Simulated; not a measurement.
With plane-wave PAW PBEsol, InP in the wurtzite structure (P6_3mc) relaxes to a = 4.149 Å, c = 6.809 Å. In has 4 nearest neighbours from 2.54 Å (tetrahedral); P has 4 nearest neighbours from 2.54 Å (tetrahedral). Its formation energy from the elements is -20 kJ/mol of atoms, with no fitted shifts.

The Kohn–Sham gap is 0.64 eV (direct). The valence maximum lies at Γ and the conduction minimum at Γ. Gap from PBEsol with spin–orbit coupling: 0.61 eV. The electron mass is 0.050, 0.055, 0.055 mₑ (principal values).

An equation-of-state fit gives a bulk modulus of 66.5 GPa. The relaxed-ion elastic constants in GPa are C11 = 113, C12 = 48.9, C13 = 36.8, C33 = 130, C44 = 26.3. The elastic constants imply a Debye temperature near 292 K.

The first step of the workflow began from a Materials Project structure, measured or hypothetical; the Crystallography Open Database copy checked does not list it. It is not the phase usual at ambient conditions (space group No. 216). The PBEsol relaxation kept the symmetry of its start; its stability against distortions is not shown here. The references are the lowest solids computed at this level, not always the standard phases. Spin–orbit coupling is left out wherever it is not named.

Potentials: the later of the program's two PAW sets.
